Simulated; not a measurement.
An input:

Input:
```yaml
crystal:
  lattice:
    - [6.2000134289, 0.0, 0.0]
    - [0.0, 6.2000134289, 0.0]
    - [0.0, 0.0, 5.5797228707]
  atoms:
    - { symbol: Au, position: [0.25, 0.25, 0.5] }
    - { symbol: Au, position: [0.25, 0.75, 0.5] }
    - { symbol: Au, position: [0.75, 0.75, 0.5] }
    - { symbol: Au, position: [0.75, 0.25, 0.5] }
    - { symbol: Au, position: [0.5, 0.0, 0.8207486408] }
    - { symbol: Au, position: [0.0, 0.5, 0.1792513592] }
    - { symbol: Ge, position: [0.5, 0.0, 0.2617328134] }
    - { symbol: Ge, position: [0.0, 0.5, 0.7382671866] }
    - { symbol: Sr, position: [0.5, 0.5, 0.0] }
    - { symbol: Sr, position: [0.0, 0.0, 0.0] }
kpoints:
  mp_grid: { grid: [7, 7, 8] }
  band_path:
    path:
      - [[0.0, 0.0, 0.0], [0.0, 0.5, 0.0], [0.5, 0.5, 0.0], [0.0, 0.0, 0.0], [0.0, 0.0, 0.5], [0.0, 0.5, 0.5], [0.5, 0.5, 0.5], [0.0, 0.0, 0.5]]  # Γ-X-M-Γ-Z-R-A-Z
      - [[0.0, 0.5, 0.0], [0.0, 0.5, 0.5]]  # X-R
      - [[0.5, 0.5, 0.0], [0.5, 0.5, 0.5]]  # M-A
    npoints: 12
basis: { xc_grid: 2 }
hamiltonian:
  xc: pbesol
  pseudopotentials: { kind: paw }
scf:
  n_extra_bands: 20
  convergence: { dr2_threshold: 0.0000000001 }
  occupations: { method: gaussian, width: 0.05 }
checkpoint: { write: metal.run }
output:
  forces: true
  stress: true
  eigenvalues: true
  cutoff_correction: 700 eV
  dos:
    e_range: [-15.0, 12.0]
    de: 0.05
    nscf_kmesh: { grid: [10, 10, 11] }
    projected: { site_lists: { cell: [Au, Ge, Sr] } }
```

Question: How many symmetry operations and irreducible k-points will the run report?

Answer: 16 operations, 50 of 392 k-points.

Question: With a cutoff of 420 eV, how many plane waves at Γ?

Answer: 4191.

It took around 8 core-minutes (rough) on shared server cores.

Space group P4/nmm. The workflow started from an entry of the Crystallography Open Database (COD, 295 K). Its standing as an ambient phase is unchecked. Symmetry was held in the PBEsol relaxation; whether a distortion lowers the energy is not shown. Spin–orbit coupling is left out wherever it is not named.

Potentials: the later of the program's two PAW sets.

The program is a plane-wave DFT code.
